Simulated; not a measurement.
A run. Input:

Input:
```yaml
crystal:
  lattice:
    - [3.4478512689, 0.0, 0.0]
    - [-1.7239256344, 2.9859267873, 0.0]
    - [0.0, 0.0, 37.0]
  periodic: [true, true, false]
  atoms:
    - { symbol: S, position: [0.3333333333, 0.6666666667, 0.425515165] }
    - { symbol: Sc, position: [0.6666666667, 0.3333333333, 0.4638255231] }
    - { symbol: C, position: [0.0, 0.0, 0.5] }
    - { symbol: Sc, position: [0.3333333333, 0.6666666667, 0.5361744769] }
    - { symbol: S, position: [0.6666666667, 0.3333333333, 0.574484835] }
kpoints:
  mp_grid: { grid: [24, 24, 1] }
hamiltonian:
  xc: r2scan
  dispersion: d4
  pseudopotentials: { kind: paw }
scf:
  occupations: { method: gaussian, width: 0.05 }
relax:
  f_tol: 0.005
  max_steps: 150
output:
  eigenvalues: true
  stress: true
  write_potential: true
  volumetric_format: []
```

Output (shortened):

```
WARN output.stress: scf.convergence.dr2_threshold = 2.5e-8 eV (the default of a walk held to its f_tol) is looser than the 5e-10 eV advised for a printed …
Pseudopotential: S, paw, valence charge 6
Pseudopotential: Sc, paw, valence charge 11
Pseudopotential: C, paw, valence charge 4
Functional definition: r2SCAN
Crystal: 5 atoms, lattice volume = 380.916 Å³
Basis set: ecut = 500 eV, 9699 PW (Γ), exchange–correlation on 108×108×1080 points (64 copies of the dense FFT grid, shifted against one another)
Bands: 24, of which v1, the nominal top of the filled ones, is band 19 counted from 1 (18 counted from 0)
Symmetry: 12 space group operations
Space group: P-3m1 (ITA 164), of the structure as read, at distance tolerance 7.2e-5 Å
k-points: 61 of 576
SCF iter   1: F=—  HF=-6349.221306 eV  |F-HF|=—  |Δ(HF+E_count)|=         —  Δρ=4.42e-3  dr2=7.28e-2  dr2_τ=9.28e-2  ethr=1.77e-3  ⟨swp⟩=10.2  Hψ=9959  notcnv=0
preconditioner: auto → LDOS
SCF iter   2: F=—  HF=-6349.334449 eV  |F-HF|=—  |Δ(HF+E_count)|=   1.13e-1  Δρ=2.50e-3  dr2=2.12e-2  dr2_τ=2.66e-3  ethr=1.92e-4  ⟨swp⟩=4.0  Hψ=4172  notcnv=0  defer=34
SCF iter   3: F=—  HF=-6349.330383 eV  |F-HF|=—  |Δ(HF+E_count)|=   4.07e-3  Δρ=7.55e-4  dr2=3.01e-3  dr2_τ=7.32e-5  ethr=5.57e-5  ⟨swp⟩=3.0  Hψ=3395  notcnv=0  defer=34
SCF iter   4: F=—  HF=-6349.330173 eV  |F-HF|=—  |Δ(HF+E_count)|=   2.10e-4  Δρ=2.09e-4  dr2=3.33e-4  dr2_τ=3.00e-5  ethr=7.93e-6  ⟨swp⟩=3.3  Hψ=2840  notcnv=0  defer=34
SCF iter   5: F=—  HF=-6349.330265 eV  |F-HF|=—  |Δ(HF+E_count)|=   9.23e-5  Δρ=8.18e-5  dr2=5.76e-5  dr2_τ=2.37e-6  ethr=8.77e-7  ⟨swp⟩=2.8  Hψ=2951  notcnv=0  defer=34
SCF iter   6: F=—  HF=-6349.330268 eV  |F-HF|=—  |Δ(HF+E_count)|=   3.59e-6  Δρ=2.51e-5  dr2=3.32e-6  dr2_τ=1.76e-7  ethr=1.51e-7  ⟨swp⟩=3.1  Hψ=3005  notcnv=0  defer=34
SCF iter   7: F=-6349.330267 eV  HF=-6349.330268 eV  |F-HF|=1.75e-7  |Δ(HF+E_count)|=   7.41e-7  Δρ=7.83e-6  dr2=2.94e-7  dr2_τ=2.10e-8  ethr=1.64e-9  ⟨swp⟩=21.5  Hψ=17261  notcnv=0
SCF 1 converged in 7 iterations: F = -6349.330267 eV  dr2 = 2.94e-7
relax step   1: F+E_penalty+E_count = -6349.33026749 eV  Δ(F+E_penalty+E_count) = +0.000e0 eV  max|allowed force component| = 4.780e-1 eV/Å  Δτ_max = 0.0000 Å  (7 SCF iters, dr2 threshold 6.25e-7 eV, accepted)
Crystal: 5 atoms, lattice volume = 380.916 Å³
iter 1 solved again at ethr=1.55e-3 eV; its pass at ethr=3.10e-3 eV (dr2=5.89e-1 eV) is discarded
SCF iter   1: F=—  HF=-6349.346698 eV  |F-HF|=—  |Δ(HF+E_count)|=         —  Δρ=5.79e-3  dr2=5.87e-1  dr2_τ=4.62e-1  ethr=1.55e-3  ⟨swp⟩=2.1  Hψ=6280  notcnv=0  defer=30
preconditioner: auto → LDOS
SCF iter   2: F=—  HF=-6349.356680 eV  |F-HF|=—  |Δ(HF+E_count)|=   9.98e-3  Δρ=2.66e-3  dr2=4.84e-2  dr2_τ=4.87e-3  ethr=1.55e-3  ⟨swp⟩=3.5  Hψ=2851  notcnv=0  defer=30
SCF iter   3: F=—  HF=-6349.349654 eV  |F-HF|=—  |Δ(HF+E_count)|=   7.03e-3  Δρ=8.70e-4  dr2=1.09e-2  dr2_τ=4.41e-4  ethr=1.27e-4  ⟨swp⟩=3.1  Hψ=3371  notcnv=0  defer=34
SCF iter   4: F=—  HF=-6349.349073 eV  |F-HF|=—  |Δ(HF+E_count)|=   5.81e-4  Δρ=3.64e-4  dr2=1.82e-3  dr2_τ=1.24e-5  ethr=2.87e-5  ⟨swp⟩=2.6  Hψ=2219  notcnv=0  defer=34
SCF iter   5: F=—  HF=-6349.349022 eV  |F-HF|=—  |Δ(HF+E_count)|=   5.15e-5  Δρ=9.12e-5  dr2=6.12e-5  dr2_τ=2.02e-6  ethr=4.80e-6  ⟨swp⟩=2.4  Hψ=2220  notcnv=0  defer=34
SCF iter   6: F=-6349.349027 eV  HF=-6349.349026 eV  |F-HF|=8.04e-7  |Δ(HF+E_count)|=   3.95e-6  Δρ=2.82e-5  dr2=3.40e-6  dr2_τ=1.79e-7  ethr=3.76e-8  ⟨swp⟩=24.2  Hψ=20532  notcnv=0
SCF 2 converged in 6 iterations: F = -6349.349027 eV  dr2 = 3.40e-6
relax step   2: F+E_penalty+E_count = -6349.34902652 eV  Δ(F+E_penalty+E_count) = -1.876e-2 eV  max|allowed force component| = 2.518e-1 eV/Å  Δτ_max = 0.1084 Å  (6 SCF iters, dr2 threshold 1.43e-5 eV, accepted)
Crystal: 5 atoms, lattice volume = 380.916 Å³
SCF iter   1: F=—  HF=-6349.301842 eV  |F-HF|=—  |Δ(HF+E_count)|=         —  Δρ=3.16e-3  dr2=1.58e-1  dr2_τ=1.36e-1  ethr=2.59e-3  ⟨swp⟩=3.1  Hψ=3208  notcnv=0  defer=36
preconditioner: auto → LDOS
SCF iter   2: F=—  HF=-6349.360891 eV  |F-HF|=—  |Δ(HF+E_count)|=   5.90e-2  Δρ=1.10e-3  dr2=8.48e-3  dr2_τ=1.93e-3  ethr=4.16e-4  ⟨swp⟩=3.9  Hψ=3396  notcnv=0  defer=33
SCF iter   3: F=—  HF=-6349.360121 eV  |F-HF|=—  |Δ(HF+E_count)|=   7.70e-4  Δρ=3.74e-4  dr2=1.53e-3  dr2_τ=5.58e-5  ethr=2.23e-5  ⟨swp⟩=3.7  Hψ=3283  notcnv=0  defer=33
SCF iter   4: F=—  HF=-6349.360156 eV  |F-HF|=—  |Δ(HF+E_count)|=   3.54e-5  Δρ=1.12e-4  dr2=8.86e-5  dr2_τ=1.71e-6  ethr=4.02e-6  ⟨swp⟩=2.5  Hψ=2220  notcnv=0  defer=33
SCF iter   5: F=-6349.360149 eV  HF=-6349.360149 eV  |F-HF|=1.11e-7  |Δ(HF+E_count)|=   7.47e-6  Δρ=2.42e-5  dr2=2.41e-6  dr2_τ=1.28e-7  ethr=1.04e-8  ⟨swp⟩=20.5  Hψ=19116  notcnv=0
SCF 3 converged in 5 iterations: F = -6349.360149 eV  dr2 = 2.41e-6
relax step   3: F+E_penalty+E_count = -6349.36014857 eV  Δ(F+E_penalty+E_count) = -1.112e-2 eV  max|allowed force component| = 8.015e-2 eV/Å  Δτ_max = 0.0378 Å  (5 SCF iters, dr2 threshold 3.96e-6 eV, accepted)
Crystal: 5 atoms, lattice volume = 380.916 Å³
SCF iter   1: F=—  HF=-6349.359696 eV  |F-HF|=—  |Δ(HF+E_count)|=         —  Δρ=5.25e-4  dr2=3.78e-3  dr2_τ=2.58e-3  ethr=3.65e-5  ⟨swp⟩=1.6  Hψ=2519  notcnv=0
preconditioner: auto → LDOS
SCF iter   2: F=—  HF=-6349.360602 eV  |F-HF|=—  |Δ(HF+E_count)|=   9.06e-4  Δρ=1.76e-4  dr2=1.24e-4  dr2_τ=5.71e-5  ethr=9.94e-6  ⟨swp⟩=2.2  Hψ=2505  notcnv=0
SCF iter   3: F=—  HF=-6349.360634 eV  |F-HF|=—  |Δ(HF+E_count)|=   3.20e-5  Δρ=8.92e-5  dr2=6.35e-5  dr2_τ=1.11e-6  ethr=3.27e-7  ⟨swp⟩=3.8  Hψ=3404  notcnv=0
SCF iter   4: F=—  HF=-6349.360625 eV  |F-HF|=—  |Δ(HF+E_count)|=   8.82e-6  Δρ=3.47e-5  dr2=1.42e-5  dr2_τ=1.17e-7  ethr=1.67e-7  ⟨swp⟩=2.0  Hψ=1931  notcnv=0
SCF iter   5: F=-6349.360625 eV  HF=-6349.360625 eV  |F-HF|=1.32e-7  |Δ(HF+E_count)|=   6.45e-8  Δρ=8.70e-6  dr2=2.85e-7  dr2_τ=1.13e-8  ethr=1.71e-9  ⟨swp⟩=17.6  Hψ=17422  notcnv=0
SCF 4 converged in 5 iterations: F = -6349.360625 eV  dr2 = 2.85e-7
relax step   4: F+E_penalty+E_count = -6349.36062528 eV  Δ(F+E_penalty+E_count) = -4.767e-4 eV  max|allowed force component| = 1.486e-2 eV/Å  Δτ_max = 0.0047 Å  (5 SCF iters, dr2 threshold 6.51e-7 eV, accepted)
Crystal: 5 atoms, lattice volume = 380.916 Å³
SCF iter   1: F=—  HF=-6349.360606 eV  |F-HF|=—  |Δ(HF+E_count)|=         —  Δρ=8.83e-5  dr2=7.80e-5  dr2_τ=4.41e-5  ethr=8.93e-6  ⟨swp⟩=1.0  Hψ=2440  notcnv=0
preconditioner: auto → LDOS
SCF iter   2: F=—  HF=-6349.360621 eV  |F-HF|=—  |Δ(HF+E_count)|=   1.52e-5  Δρ=3.38e-5  dr2=7.47e-6  dr2_τ=1.63e-6  ethr=2.05e-7  ⟨swp⟩=2.3  Hψ=2768  notcnv=0
SCF iter   3: F=—  HF=-6349.360652 eV  |F-HF|=—  |Δ(HF+E_count)|=   3.06e-5  Δρ=1.66e-5  dr2=2.17e-6  dr2_τ=5.46e-8  ethr=1.97e-8  ⟨swp⟩=3.4  Hψ=2881  notcnv=0
SCF iter   4: F=—  HF=-6349.360652 eV  |F-HF|=—  |Δ(HF+E_count)|=   3.40e-7  Δρ=7.13e-6  dr2=3.98e-7  dr2_τ=1.85e-9  ethr=5.70e-9  ⟨swp⟩=2.3  Hψ=2031  notcnv=0
SCF iter   5: F=-6349.360651 eV  HF=-6349.360651 eV  |F-HF|=5.37e-9  |Δ(HF+E_count)|=   2.84e-8  Δρ=1.65e-6  dr2=1.73e-8  dr2_τ=4.58e-10  ethr=6.58e-11  ⟨swp⟩=13.5  Hψ=15339  notcnv=0
SCF 5 converged in 5 iterations: F = -6349.360651 eV  dr2 = 1.73e-8
relax step   5: F+E_penalty+E_count = -6349.36065147 eV  Δ(F+E_penalty+E_count) = -2.619e-5 eV  max|allowed force component| = 5.068e-4 eV/Å  Δτ_max = 0.0013 Å  (5 SCF iters, accepted)
Crystal: 5 atoms, lattice volume = 380.916 Å³
iter 1 solved again at ethr=4.60e-11 eV; its pass at ethr=3.10e-3 eV (dr2=1.75e-8 eV) is discarded
SCF iter   1: F=—  HF=-6349.360651 eV  |F-HF|=—  |Δ(HF+E_count)|=         —  Δρ=1.65e-6  dr2=1.73e-8  dr2_τ=4.57e-10  ethr=4.60e-11  ⟨swp⟩=1.0  Hψ=9827  notcnv=0
preconditioner: auto → LDOS
SCF iter   2: F=-6349.360651 eV  HF=-6349.360651 eV  |F-HF|=9.42e-10  |Δ(HF+E_count)|=   1.32e-9  Δρ=8.67e-7  dr2=5.18e-9  dr2_τ=3.90e-10  ethr=4.55e-11  ⟨swp⟩=12.9  Hψ=12567  notcnv=0
SCF 6 converged in 2 iterations: F = -6349.360651 eV  dr2 = 5.18e-9
WARN: The output density's exchange-correlation potential varies sharply where the density is thin …
the relaxation is at rest under the 12 symmetry operations that the run kept from its start: a minimum is not shown …
SCF converged after 2 iterations
Stability not checked: this state was not tested for a lower state beside it, because too few of the mixer's solves of this state at the end of the SCF gave a …
Free energy (F): -6349.360651 eV
Harris-Foulkes:  -6349.360651 eV  (|F-HF|=9.42e-10)
Internal energy: -6349.357709 eV  (E = F + TS)
E sigma→0 (E₀):  -6349.359180 eV
Entropy (-TS):   -0.002942 eV (-0.588 meV/atom)
Fermi energy:    -7.137820 eV
--- Per-component energies (eV) ---
  E_band       = -887.618574
  E_kinetic    = 824.040466
  E_local      = -90636.735366  (includes V_loc(G=0)·N_el)
  E_nonlocal   = 242.834012
  E_hartree    = 44723.911506
  E_xc         = -433.000302
  E_vxc        = -540.125983  (∫ρ·V_xc dr)
  E_paw        = -3245.828256  (= ΣΔE_a)
  E_vpaw       = -256.736697  (= ΣTr[D̂ρ^β])
  E_aug_tail   = 0.000015  (compensation charges beyond the density's cutoff)
  E_vtau       = 31.292899  (kinetic-family band-sum trace: ∫τ·v_τ [+ j·A + Jᵃ·Aᵃ] dr)
  E_ewald      = 42176.578594
  E_disp       = -0.437086  (pairwise vdW)
  E_core_change = -0.721291  (= ΣΔE_core)
  E_smearing   = -0.002942  (= −TS)
  E_closure    = 0.000000  (closes the sum)
  Σ components = -6349.360651   (vs F -6349.360651, Δ=0.00e0)
  [band-id]    e_kinetic+e_local+e_nonlocal+2·e_hartree+e_vxc+e_vpaw+e_augmentation_tail+e_vtau = -887.607642   (vs E_band -887.618574, Δ=1.09e-2)
--- Forces (eV/Å), atoms counted from 1 ---
  atom   1  S      0.00000000     0.00000000    -0.00046428
  atom   2  Sc     0.00000000     0.00000000    -0.00051306
  atom   3  C      0.00000000     0.00000000     0.00000000
  atom   4  Sc     0.00000000     0.00000000     0.00051306
  atom   5  S      0.00000000     0.00000000     0.00046428
  max |Σ_I F_I| component: 1.16e-18 eV/Å
--- 2D stress c σ (N/m, compression-positive) ---
        1.830504       0.000000       0.000000
        0.000000       1.830504       0.000000
        0.000000       0.000000       0.000000
  P = ½ c Tr σ = 1.8305 N/m
--- Band table (eV; the first three rows and the last of 61) ---
  k-point 0: bands = ["-56.8999", "-56.8774", "-34.7002", "-34.5249", "-34.4744", "-34.4744", "-34.4557", "-34.4557", "-19.4688", "-19.2959", "-16.5975", "-10.4449", "-8.9435", "-8.1699", "-8.1699", "-7.3154", "-7.3154", "-6.4933", "-5.7165", "-5.7165", …
  k-point 1: bands = ["-56.8995", "-56.8771", "-34.6987", "-34.5262", "-34.4771", "-34.4757", "-34.4597", "-34.4562", "-19.4513", "-19.2822", "-16.5910", "-10.4187", "-8.9816", "-8.1631", "-8.1383", "-7.4480", "-7.3227", "-6.4289", "-5.8593", "-5.7763", …
  k-point 2: bands = ["-56.8980", "-56.8761", "-34.6943", "-34.5311", "-34.4841", "-34.4794", "-34.4712", "-34.4578", "-19.3996", "-19.2419", "-16.5716", "-10.3412", "-9.0756", "-8.1439", "-8.0663", "-7.7451", "-7.3448", "-6.3356", "-6.2280", "-5.9310", …
  k-point 60: bands = ["-56.8620", "-56.8620", "-34.6594", "-34.6594", "-34.6578", "-34.5882", "-34.5269", "-34.5269", "-18.2672", "-18.2672", "-15.8643", "-9.8085", "-9.7563", "-9.5521", "-9.5521", "-8.6370", "-8.6370", "-7.9967", "-7.9967", "-7.7945", …
--- Relaxed structure (5 steps of the walk, 5 accepted, 0 SCFs on fresh bases) ---
  F+E_penalty+E_count = -6349.36065147 eV   max|allowed force component| = 5.068e-4 eV/Å
  cell:  # Å, volume = 380.9162 Å³
    - [3.4478512688781695, -2.8867547499755835e-11, 0.0]
    - [-1.7239256344140848, 2.9859267873333395, 0.0]
    - [0.0, 0.0, 37.0]
  atoms:
    - { symbol: S, position: [0.33333333333333326, 0.6666666666666665, 0.4235524794917596] }
    - { symbol: Sc, position: [0.6666666666666666, 0.33333333333333326, 0.46331290157152927] }
    - { symbol: C, position: [0.0, 0.0, 0.5] }
    - { symbol: Sc, position: [0.33333333333333326, 0.6666666666666665, 0.5366870984284708] }
    - { symbol: S, position: [0.6666666666666666, 0.33333333333333326, 0.5764475205082404] }
```

Cost: around 12 core-minutes (rough) on shared cores.

This run is a variant of the relaxed cell: strain -2 % along x, -2 % along y, atoms relaxed.

The layer was typed in or built on a layer type; whether it exists free-standing was not checked. The strained cell keeps its size and symmetry.

Potentials: the later of the program's two PAW sets.

The program is a plane-wave DFT code.
